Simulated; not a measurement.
# Does relaxation matter for the field gradients of GaP with Sn replacing P?

Start: a supercell of GaP (zinc blende type, F-43m) built from a structure deposited in the COD, with all atoms left at the host's positions.

```xyz
54
Lattice="0.0000 8.1758 8.1758 8.1758 0.0000 8.1758 8.1758 8.1758 0.0000" Properties=species:S:1:pos:R:3 pbc="T T T"
Ga    0.0000    0.0000    0.0000
Ga    2.7252    2.7252    0.0000
Ga    5.4505    5.4505    0.0000
Ga    2.7252    0.0000    2.7252
Ga    5.4505    2.7252    2.7252
Ga    8.1758    5.4505    2.7252
Ga    5.4505    0.0000    5.4505
Ga    8.1758    2.7252    5.4505
Ga   10.9010    5.4505    5.4505
Ga    0.0000    2.7252    2.7252
Ga    2.7252    5.4505    2.7252
Ga    5.4505    8.1758    2.7252
Ga    2.7252    2.7252    5.4505
Ga    5.4505    5.4505    5.4505
Ga    8.1758    8.1758    5.4505
Ga    5.4505    2.7252    8.1758
Ga    8.1758    5.4505    8.1758
Ga   10.9010    8.1758    8.1758
Ga    0.0000    5.4505    5.4505
Ga    2.7252    8.1758    5.4505
Ga    5.4505   10.9010    5.4505
Ga    2.7252    5.4505    8.1758
Ga    5.4505    8.1758    8.1758
Ga    8.1758   10.9010    8.1758
Ga    5.4505    5.4505   10.9010
Ga    8.1758    8.1758   10.9010
Ga   10.9010   10.9010   10.9010
Sn    1.3626    1.3626    1.3626
P     4.0879    4.0879    1.3626
P     6.8131    6.8131    1.3626
P     4.0879    1.3626    4.0879
P     6.8131    4.0879    4.0879
P     9.5384    6.8131    4.0879
P     6.8131    1.3626    6.8131
P     9.5384    4.0879    6.8131
P    12.2636    6.8131    6.8131
P     1.3626    4.0879    4.0879
P     4.0879    6.8131    4.0879
P     6.8131    9.5384    4.0879
P     4.0879    4.0879    6.8131
P     6.8131    6.8131    6.8131
P     9.5384    9.5384    6.8131
P     6.8131    4.0879    9.5384
P     9.5384    6.8131    9.5384
P    12.2636    9.5384    9.5384
P     1.3626    6.8131    6.8131
P     4.0879    9.5384    6.8131
P     6.8131   12.2636    6.8131
P     4.0879    6.8131    9.5384
P     6.8131    9.5384    9.5384
P     9.5384   12.2636    9.5384
P     6.8131    6.8131   12.2636
P     9.5384    9.5384   12.2636
P    12.2636   12.2636   12.2636
```

Atom numbers follow the list; atoms alike are taken as one site, whose name carries the number of the first.

Method: Kohn–Sham DFT, PBE, plane waves and PAW, scalar-relativistic, 420 eV cutoff, Γ-centred 2×2×2 k-points, Fermi–Dirac smearing 0.01 eV, cell charge -1.

The largest force at the start is 1.9 eV/Å. Relaxing the ions at fixed cell moves them by 0.122 Å at most (atom 2, Ga) and 0.037 Å rms.

```csv
site,atom,moved (Å),first shell before,first shell after,V_zz before (10²¹ V/m²),η before
Ga1,1,0.122,"1 Sn at 2.36 Å, 3 P at 2.36 Å",3 P at 2.34 Å,-7.87,0.00
Ga3,3,0.013,4 P at 2.36 Å,4 P at 2.32–2.37 Å,0.80,0.24
Ga5,5,0.010,4 P at 2.36 Å,4 P at 2.36–2.37 Å,0.41,0.85
Ga18,18,0.008,4 P at 2.36 Å,4 P at 2.36 Å,-0.099,0.00
Sn,28,0.000,4 Ga at 2.36 Å,4 Ga at 2.48 Å,0.00,–
P29,29,0.032,4 Ga at 2.36 Å,4 Ga at 2.32–2.36 Å,-1.34,0.26
P32,32,0.004,4 Ga at 2.36 Å,4 Ga at 2.36–2.37 Å,0.25,0.00
P36,36,0.008,4 Ga at 2.36 Å,4 Ga at 2.36–2.37 Å,0.32,0.00
P42,42,0.001,4 Ga at 2.36 Å,4 Ga at 2.36 Å,0.12,0.45
```

(1) How do the gradients change?

Results:

(1) 

```json
{"site": "Ga1", "atom": "1", "V_zz after": "-5.80", "η after": "0.00", "change of V_zz": "+2.07"}
{"site": "Ga3", "atom": "3", "V_zz after": "1.92", "η after": "0.39", "change of V_zz": "+1.12"}
{"site": "Ga5", "atom": "5", "V_zz after": "-0.61", "η after": "0.29", "change of V_zz": "–"}
{"site": "Ga18", "atom": "18", "V_zz after": "-0.33", "η after": "0.00", "change of V_zz": "-0.23"}
{"site": "Sn", "atom": "28", "V_zz after": "0.00", "η after": "–", "change of V_zz": "0.00"}
{"site": "P29", "atom": "29", "V_zz after": "-1.75", "η after": "0.14", "change of V_zz": "-0.41"}
{"site": "P32", "atom": "32", "V_zz after": "0.16", "η after": "0.00", "change of V_zz": "-0.09"}
{"site": "P36", "atom": "36", "V_zz after": "0.28", "η after": "0.00", "change of V_zz": "-0.04"}
{"site": "P42", "atom": "42", "V_zz after": "-0.13", "η after": "0.91", "change of V_zz": "–"}
```

The largest change of V_zz along a kept axis is on Ga1, from -7.87 to -5.80. In per cent, |V_zz| changes by -26 to +140 on Ga, +31 on P (all sites that start above 0.5). Where |V_zz| stays above 0.1 and the axes keep their order, η moves most on Ga3, from 0.24 to 0.39. On Ga5, P42 the largest principal value lies along another axis in the second run, so the two V_zz can't be compared directly. Other sites without a gradient aren't listed.

The defect repeats with the cell of 54 atoms, so it feels its images: sites between two images don't show the values beside a lone defect, and zeros or small values of η there can come from the images' arrangement. A uniform background compensates the cell's charge.
Before: Without spin–orbit coupling (the program notes it for Sn) the gradients can shift by some per cent, and by up to a factor of two, as the program warns. The neighbours have not yet relaxed around the defect (largest force 1.9 eV/Å), so a real crystal will differ.
After: The relaxation keeps the site symmetry -43m of the start, so the impurity can't leave its site; a start off the site could end lower.

Time and hardware: of two timed runs behind this (inputs of 54 atoms), the shorter needed 46 s of wall time and the longer 96 s, on 4 threads of Arm Neoverse V1. Launch command: `dft run input.yaml --threads 4 --pin off --max-ram 8192MiB --backend cpu --events-out ev --progress --plain --runs-dir out`. The machines were shared, so the times are rough. The program was a development build.
